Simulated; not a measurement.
The relaxed structure here is a generated cell of AlIr: the first start was made by a random draw of sites in a space group, and the end was not matched to a known phase here, so it may be hypothetical.

One stationary structure of AlIr. Space group P6₃/mmc (No. 194), with the site pattern of NiAs (Al on the Ni sites, Ir on the As sites) but a cell much longer along c relative to a than in NiAs itself. Level of theory: PBEsol (plane waves to 420 eV, PAW, scalar-relativistic).

```xyz
4
Lattice="2.8243 0.0000 0.0000 -1.4121 2.4459 0.0000 0.0000 0.0000 8.0647" Properties=species:S:1:pos:R:3 pbc="T T T"
Al     0.0000     0.0000     0.0000
Al     0.0000     0.0000     4.0324
Ir     0.0000     1.6306     6.0485
Ir     1.4121     0.8153     2.0162
```

```json
{
 "volume_per_atom": "13.93 Å³",
 "band_gap": "no gap (metallic)",
 "Density of states at the Fermi level": "about 0.41 states/eV/atom (0.05 eV Fermi–Dirac broadening, 19×19×6 k-mesh)",
 "shortest_distances": "Al–Ir 2.59 Å; Ir–Ir 2.82 Å; Al–Al 2.82 Å",
 "k-mesh": "19×19×6"
}
```

Band energies at high-symmetry points (eV from the Fermi level; labels of this space group; no spin-orbit coupling), from −5 eV up to 1.5 eV:

```tsv
point	energies
Γ	-3.63 -2.94 -2.94 -2.94 -2.94 -1.51 -0.96 -0.96 -0.81 -0.81
M	-4.82 -4.29 -2.04 -2.00 -1.79 -1.68 -1.17 0.98 0.98 1.26
K	-4.77 -4.66 -4.66 -4.60 -4.60 -4.18 -4.13 -3.05 -3.05 0.76 0.76
A	-2.94 -2.94 -2.94 -2.94 -2.86 -2.86 -0.89 -0.89 -0.89 -0.89
L	-4.21 -4.21 -2.94 -2.94 -1.85 -1.85 0.95 0.95 0.98 0.98
H	-4.15 -4.15 -3.91 -3.91 -3.03 -3.03 -0.32 -0.32
```

The run was not spin-polarised, so magnetism was not tested.

The run could not lose the symmetry of its start: the end is stationary, and may be a saddle point rather than a minimum.
